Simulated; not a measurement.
A starting guess for ZnInGaO4, in a hypothetical ordering with Ga and Zn in separate layers (in the real crystal they are mixed on one site):

```
CELL_PARAMETERS angstrom
      1.64750     0.95118     8.69000
     -1.64750     0.95118     8.69000
      0.00000    -1.90237     8.69000
ATOMIC_POSITIONS crystal
  In 0.00000 0.00000 0.00000
  Ga 0.21710 0.21710 0.21710
  Zn 0.78290 0.78290 0.78290
  O  0.12820 0.12820 0.12820
  O  0.87180 0.87180 0.87180
  O  0.29280 0.29280 0.29280
  O  0.70720 0.70720 0.70720
```

Problem. What pressure and largest force component does plane-wave PAW r²SCAN find here?

Solution. 0.9 GPa and 2.15 eV/Å.

Problem. Cell and atoms are relaxed under the start's symmetry. What changes?

Solution. The volume shrinks by 0.2 % and the energy changes by -86 meV/atom; space group R3m. Structure at the end of this first relaxation, on an 8×8×8 k-mesh:
```
CELL_PARAMETERS angstrom
      1.65520     0.95563     8.58889
     -1.65520     0.95563     8.58889
      0.00000    -1.91126     8.58889
ATOMIC_POSITIONS crystal
  In 0.99694 0.99694 0.99694
  Ga 0.21289 0.21289 0.21289
  Zn 0.78125 0.78125 0.78125
  O  0.13652 0.13652 0.13652
  O  0.87896 0.87896 0.87896
  O  0.28864 0.28864 0.28864
  O  0.70480 0.70480 0.70480
```

Symmetry was held in the r²SCAN relaxation.

Potentials: the later of the program's two PAW sets.
